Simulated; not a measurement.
**Understanding AcAs (WC-type structure) from first principles**

Method: r²SCAN, scalar-relativistic; no spin polarisation; PAW, 600 eV, 10×10×8 k-mesh, Gaussian smearing of 0.05 eV; PAW files: the program's generated set soft_2.

The start was a prototype's sites filled with these elements, not a measured cell.

The relaxed structure (symmetry read at 0.01 Å). Symmetry: P-6m2, No. 187, hexagonal system. Conventional cell: a = 4.384 Å, b = 4.384 Å, c = 4.019 Å, α = 90.00°, β = 90.00°, γ = 120.00°. Ac (site symmetry -6m2) is surrounded by 6 As at 3.23 Å. Around As (site symmetry -6m2) lie 6 Ac at 3.23 Å. (Neighbours are counted to 15 % beyond the shortest distance.)

Should it be a metal or an insulator?

Formal charges Ac³⁺, As³⁻ balance and leave closed shells on every ion, so a gap is expected, but the run's is only 0.02 eV, under the smearing width; semilocal functionals make gaps too small.

How ionic is it?

Bader charges against formal ones: Ac +1.79 (+3), As −1.79 (−3). The cations give up 60 % of the formal charge; Bader charges stay under formal ones because the anions' density reaches into the cations' basins, the more so the higher the formal charge and the softer the anion.

How stiff is it, in energy terms?

B0·V0 = 57.0 GPa × 33.45 Å³ = 11.91 eV/atom sets the scale: near the minimum ΔE ≈ ½ B0 V0 x², with x = V/V0 − 1, and a pressure of 0.6 GPa squeezes the volume by about 1 %. At the ends of the curve: x = −4.0 % predicts 9.5 meV/atom and the run gives 10.2; x = +7.0 % predicts 29.2 meV/atom and the run gives 26.1. Compression costs more and expansion less than the parabola says, since the crystal stiffens as it shrinks; B0′ measures that.

All results together:

* Volume: 33.45 Å³/atom
* Band gap: 0.02 eV (close to the smearing width) (band path included; the mesh alone gives 0.12 eV)
* Smallest direct gap: 0.05 eV
* Bader charges: Ac 1.79; As -1.79 e
* f electrons (orthogonalised atomic orbitals): Ac 0.43
* Bulk modulus (Birch–Murnaghan): 57 GPa
* Pressure derivative B0′: 3.9

Scalar-relativistic only: spin–orbit splittings of the heavy atoms' levels are missing.

Wall times with 2 atoms in the input, where recorded: r2SCAN fixed-volume relaxation (5 runs), 55 to 69 s each; r2SCAN single point, 68 s. They ran on 2 threads of Arm Neoverse V2. Launch command: `dft run input.yaml --threads 2 --pin off --max-ram 3072MiB --backend cpu --events-out ev --progress --plain --runs-dir out`. This isn't a like-for-like benchmark. The hosts were shared with other jobs. The program was a development build.
